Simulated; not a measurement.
# RaSi2 in the MoSi2-type structure

Computed with an electronic-structure code (plane waves, PAW, 600 eV cutoff): PBEsol, scalar-relativistic, no spin polarisation, Γ-centred 12×12×12 mesh, 0.05 eV Gaussian smearing. The datasets are the program's generated set soft_2.

```
CELL_PARAMETERS angstrom
-1.75855 1.75855 5.90476
1.75855 -1.75855 5.90476
1.75855 1.75855 -5.90476
ATOMIC_POSITIONS crystal
Ra 0.00000 0.00000 0.00000
Si 0.28636 0.28636 0.00000
Si 0.71364 0.71364 0.00000
```

The structure was built from a prototype; whether the compound forms in it isn't claimed.

The cell above was scaled in volume, and shape and atoms were relaxed at each volume within its symmetry. Energies are counted from the cell above.

Cell and atoms are those of this level's equilibrium.

```json
{"V (Å³/atom)": "23.373", "ΔE (meV/atom)": "7.50", "P from the stress (GPa)": "2.57"}
{"V (Å³/atom)": "23.860", "ΔE (meV/atom)": "1.77", "P from the stress (GPa)": "1.21"}
{"V (Å³/atom)": "24.347", "ΔE (meV/atom)": "0.00", "P from the stress (GPa)": "-0.01"}
{"V (Å³/atom)": "24.834", "ΔE (meV/atom)": "1.76", "P from the stress (GPa)": "-1.12"}
{"V (Å³/atom)": "25.321", "ΔE (meV/atom)": "6.72", "P from the stress (GPa)": "-2.11"}
```

Task: Do the energies and the pressures agree? Compare −ΔE/ΔV between neighbouring points (1 meV/Å³ = 0.1602 GPa) with the mean of their pressures.

Result: 
| interval (Å³/atom) | −ΔE/ΔV (GPa) | mean P (GPa) |
| --- | --- | --- |
| 23.37 to 23.86 | 1.9 | 1.9 |
| 23.86 to 24.35 | 0.6 | 0.6 |
| 24.35 to 24.83 | -0.6 | -0.6 |
| 24.83 to 25.32 | -1.6 | -1.6 |
They differ by 0.01 GPa at most.

Task: What do the two routes give for V0, B0 and B0′?

Result: A third-order Birch–Murnaghan fit of the energies: V0 = 24.34 Å³/atom, B0 = 58 GPa, B0′ = 4.4. A polynomial of P in ln V, with B = −dP/d ln V at P = 0: V0 = 24.34 Å³/atom, B0 = 58 GPa, B0′ = 4.3.

B0·V0 = 58.3 GPa × 24.34 Å³ = 8.86 eV/atom sets the scale: near the minimum ΔE ≈ ½ B0 V0 x², with x = V/V0 − 1, and a pressure of 0.6 GPa squeezes the volume by about 1 %. At the ends of the curve: x = −4.0 % predicts 7.0 meV/atom and the run gives 7.5; x = +4.0 % predicts 7.2 meV/atom and the run gives 6.7. Compression costs more and expansion less than the parabola says, since the crystal stiffens as it shrinks; B0′ measures that.

Scalar-relativistic only: spin–orbit splittings of the heavy atoms' levels are missing. The run is a metal.

Wall times with 3 atoms in the input, where recorded: PBEsol fixed-volume relaxation (4 runs), 48 to 54 s each; PBEsol single point, 52 s. They ran on 4 threads of Arm Neoverse N1. Launch command: `dft run input.yaml --threads 4 --pin off --max-ram 4096MiB --backend cpu --events-out ev --progress --plain --runs-dir out`. Each time covers all that its run computed. The hosts were shared, so the times are rough. The program was a development build.
